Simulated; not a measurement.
# Sensitivity of the gradients in CdS with Be replacing Cd to the input

This input was run with an electronic-structure code:

```yaml
crystal:
  lattice:
    - [8.3, 0.0, 0.0]
    - [-4.15, 7.1880108514, 0.0]
    - [0.0, 0.0, 13.474]
  atoms:
    - { symbol: Be, position: [0.1666666666, 0.3333333334, 0.0] }
    - { symbol: Cd, position: [0.1666666666, 0.3333333334, 0.5] }
    - { symbol: Cd, position: [0.1666666666, 0.8333333334, 0.0] }
    - { symbol: Cd, position: [0.1666666666, 0.8333333334, 0.5] }
    - { symbol: Cd, position: [0.6666666666, 0.3333333334, 0.0] }
    - { symbol: Cd, position: [0.6666666666, 0.3333333334, 0.5] }
    - { symbol: Cd, position: [0.6666666666, 0.8333333334, 0.0] }
    - { symbol: Cd, position: [0.6666666666, 0.8333333334, 0.5] }
    - { symbol: Cd, position: [0.3333333334, 0.1666666666, 0.25] }
    - { symbol: Cd, position: [0.3333333334, 0.1666666666, 0.75] }
    - { symbol: Cd, position: [0.3333333334, 0.6666666666, 0.25] }
    - { symbol: Cd, position: [0.3333333334, 0.6666666666, 0.75] }
    - { symbol: Cd, position: [0.8333333334, 0.1666666666, 0.25] }
    - { symbol: Cd, position: [0.8333333334, 0.1666666666, 0.75] }
    - { symbol: Cd, position: [0.8333333334, 0.6666666666, 0.25] }
    - { symbol: Cd, position: [0.8333333334, 0.6666666666, 0.75] }
    - { symbol: S, position: [0.1666666666, 0.3333333334, 0.1875] }
    - { symbol: S, position: [0.1666666666, 0.3333333334, 0.6875] }
    - { symbol: S, position: [0.1666666666, 0.8333333334, 0.1875] }
    - { symbol: S, position: [0.1666666666, 0.8333333334, 0.6875] }
    - { symbol: S, position: [0.6666666666, 0.3333333334, 0.1875] }
    - { symbol: S, position: [0.6666666666, 0.3333333334, 0.6875] }
    - { symbol: S, position: [0.6666666666, 0.8333333334, 0.1875] }
    - { symbol: S, position: [0.6666666666, 0.8333333334, 0.6875] }
    - { symbol: S, position: [0.3333333334, 0.1666666666, 0.4375] }
    - { symbol: S, position: [0.3333333334, 0.1666666666, 0.9375] }
    - { symbol: S, position: [0.3333333334, 0.6666666666, 0.4375] }
    - { symbol: S, position: [0.3333333334, 0.6666666666, 0.9375] }
    - { symbol: S, position: [0.8333333334, 0.1666666666, 0.4375] }
    - { symbol: S, position: [0.8333333334, 0.1666666666, 0.9375] }
    - { symbol: S, position: [0.8333333334, 0.6666666666, 0.4375] }
    - { symbol: S, position: [0.8333333334, 0.6666666666, 0.9375] }
kpoints:
  mp_grid: { grid: [3, 3, 2] }
scf:
  occupations: { method: fermi_dirac, width: 0.01 }
  mixing: { preconditioner: local_kerker }
hamiltonian:
  xc: pbe
  pseudopotentials: { kind: paw }
output:
  forces: true
  stress: true
  populations: true
  efg:
    quadrupole_moments_barn: { Be: 0.05288, S: -0.0694 }
    contact_densities: true
basis:
  ecutrho_ratio: 12
total_charge: -1
```

It converged. Of its output the block on the nuclei alone is shown, without the SCF iterations, energies, forces and stress (one atom of each set, the first 14 sets):

```
--- PAW observables at the nuclei: V_zz in 10²¹ V/m², potentials from the cell's mean, atoms counted from 1 ---
  atom   1  Be V_zz =    -0.012777   η = 0.0000   by run symmetry: allowed   C_q = -0.0163 MHz
            electrostatic potential = -238.856367 V   contact ρ = 238.362331 e/Å³
  atom   2  Cd V_zz =    -0.491677   η = 0.0000   by run symmetry: allowed
            electrostatic potential = -7703.637382 V   contact ρ = 1035906.199239 e/Å³
  atom   3  Cd V_zz =    -0.460479   η = 0.2022   by run symmetry: allowed
            electrostatic potential = -7703.633545 V   contact ρ = 1035906.136161 e/Å³
  atom   4  Cd V_zz =    -0.368749   η = 0.0351   by run symmetry: allowed
            electrostatic potential = -7703.633831 V   contact ρ = 1035906.321037 e/Å³
  atom   9  Cd V_zz =    -0.346854   η = 0.5228   by run symmetry: allowed
            electrostatic potential = -7703.638746 V   contact ρ = 1035906.010770 e/Å³
  atom  10  Cd V_zz =    -0.351355   η = 0.0457   by run symmetry: allowed
            electrostatic potential = -7703.630795 V   contact ρ = 1035906.187428 e/Å³
  atom  15  Cd V_zz =    -0.341863   η = 0.0000   by run symmetry: allowed
            electrostatic potential = -7703.643162 V   contact ρ = 1035906.125574 e/Å³
  atom  16  Cd V_zz =    -0.426293   η = 0.0000   by run symmetry: allowed
            electrostatic potential = -7703.636380 V   contact ρ = 1035906.203541 e/Å³
  atom  17  S  V_zz =    +2.078937   η = 0.0000   by run symmetry: allowed   C_q = -3.4886 MHz
            electrostatic potential = -1633.072923 V   contact ρ = 19767.927477 e/Å³
  atom  18  S  V_zz =    +0.171023   η = 0.0000   by run symmetry: allowed   C_q = -0.2870 MHz
            electrostatic potential = -1633.217330 V   contact ρ = 19767.426092 e/Å³
  atom  19  S  V_zz =    +0.244418   η = 0.3956   by run symmetry: allowed   C_q = -0.4102 MHz
            electrostatic potential = -1633.218329 V   contact ρ = 19767.425713 e/Å³
  atom  20  S  V_zz =    +0.269421   η = 0.0228   by run symmetry: allowed   C_q = -0.4521 MHz
            electrostatic potential = -1633.202543 V   contact ρ = 19767.519010 e/Å³
  atom  25  S  V_zz =    +0.295872   η = 0.0200   by run symmetry: allowed   C_q = -0.4965 MHz
            electrostatic potential = -1633.203543 V   contact ρ = 19767.515666 e/Å³
  atom  26  S  V_zz =    +1.726900   η = 0.1667   by run symmetry: allowed   C_q = -2.8979 MHz
            electrostatic potential = -1633.062235 V   contact ρ = 19767.981403 e/Å³
```

Q: Can these gradients be trusted, and how do they compare with a run on standard settings?

A: Only as results of these settings. Against the standard input the change is `basis.ecutrho_ratio`: not typed → 12; `total_charge`: not typed → -1; `scf.mixing.preconditioner`: not typed → local_kerker. A site carries the number of its first atom; V_zz in 10²¹ V/m².

```
site  atom  V_zz standard  η standard  V_zz here  η here
  Be     1         -0.014        0.00     -0.013    0.00
 Cd3     3          -0.48        0.23      -0.46    0.20
 Cd9     9          -0.31        0.72      -0.35    0.52
Cd15    15          -0.30        0.00      -0.34    0.00
 S17    17           2.06        0.00       2.08    0.00
 S18    18          0.051        0.00       0.17    0.00
 S19    19           0.16        0.61       0.24    0.40
 S20    20           0.17        0.06       0.27    0.02
 S25    25           0.17        0.03       0.30    0.02
 S26    26           1.83        0.09       1.73    0.17
 S31    31           0.10        0.00       0.24    0.00
 S32    32           0.22        0.00       0.33    0.00
```

The largest change of V_zz is on S31, from 0.10 to 0.24. In per cent, |V_zz| changes by +1 on S (all sites that start above 2). Where |V_zz| stays above 0.1, η moves most on S19, from 0.61 to 0.40. The table leaves out 4 of the 16 sites, with |V_zz| up to 0.50; their tensors move by 0.03 at most along any direction. The statements above cover all sites. The changed cell holds a charge of -1 on a uniform background, so it isn't the same centre. It has an odd number of electrons and no spin polarisation, so the extra carrier is shared by both spins and spread out, where a real one carries spin and can localise. The gap no longer holds the Fermi energy in the changed run, so its gradients also hang on the k-mesh and the smearing. SCF iterations: 8 and 8.

On the reference run: The defect repeats with the cell of 32 atoms, so it feels its images: sites between two images don't show the values beside a lone defect, and zeros or small values of η there can come from the images' arrangement. Cd and S carry a gradient in the pure host already, so the values there aren't the defect's effect alone. Without spin–orbit coupling (the program notes it for Cd) the gradients can shift by some per cent, and by up to a factor of two, as the program warns. The neighbours have not yet relaxed around the defect (largest force 1.7 eV/Å), so a real crystal will differ.

Timing: of two timed runs behind this (inputs of 32 atoms), the shorter took 47 s of wall time and the longer 48 s, on 4 threads of Arm Neoverse V2. Launch command: `dft run input.yaml --threads 4 --pin off --max-ram 8192MiB --backend cpu --events-out ev --progress --plain --runs-dir out`. The machines were shared, and the program was a development build.
